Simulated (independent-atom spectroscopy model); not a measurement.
Calculated thin-foil intensities (RBEB ionisation, xraylib yields and rates) for an ideal detector. Only a fixed set of main lines is modelled (Kα, Kβ; from Sc Lℓ, Lη, Lα, Lβ1-4,6,15, Lγ1-3; from Gd Mα and Mβ, which are rough), and Siegbahn partners within 80 eV are merged at their weighted mean. Lines under 0.5 % are left out. Conditions: 200 keV beam, spectrum up to 40 keV.

Q: Every element of the compound shows at least one peak. Which elements are present, and in what ratio?

```csv
energy (keV),relative intensity
0.743,1.4
0.851,19.3
0.868,5.3
0.940,1.0
2.050,100.0
2.127,46.6
7.472,20.7
8.265,2.8
8.266,3.2
9.362,6.6
9.443,57.8
9.975,0.64
10.840,0.78
10.854,3.0
11.071,23.6
11.235,3.6
11.248,11.9
12.942,4.6
13.273,0.77
13.361,0.97
```

In this model the signal per atom, relative to the largest, is 0.621 for the peak at 7.472, 1.00 for the peak at 2.050.

A: NiPt₃. Assignments: 0.743 Ni Lℓ, 0.851 Ni Lα1,2, 0.868 Ni Lβ1, 0.940 Ni Lβ3,4, 2.050 Pt Mα1,2, 2.127 Pt Mβ, 7.472 Ni Kα1,2, 8.265 Ni Kβ1,3, 8.266 Pt Lℓ, 9.362 Pt Lα2, 9.443 Pt Lα1, 9.975 Pt Lη, 10.840 Pt Lβ6, 10.854 Pt Lβ4, 11.071 Pt Lβ1, 11.235 Pt Lβ3, 11.248 Pt Lβ2,15, 12.942 Pt Lγ1, 13.273 Pt Lγ2, 13.361 Pt Lγ3. Intensity over signal per atom gives Ni 20.7/0.621 ≈ 33, Pt 100.0/1.00 ≈ 100, in the ratio 1 : 3.
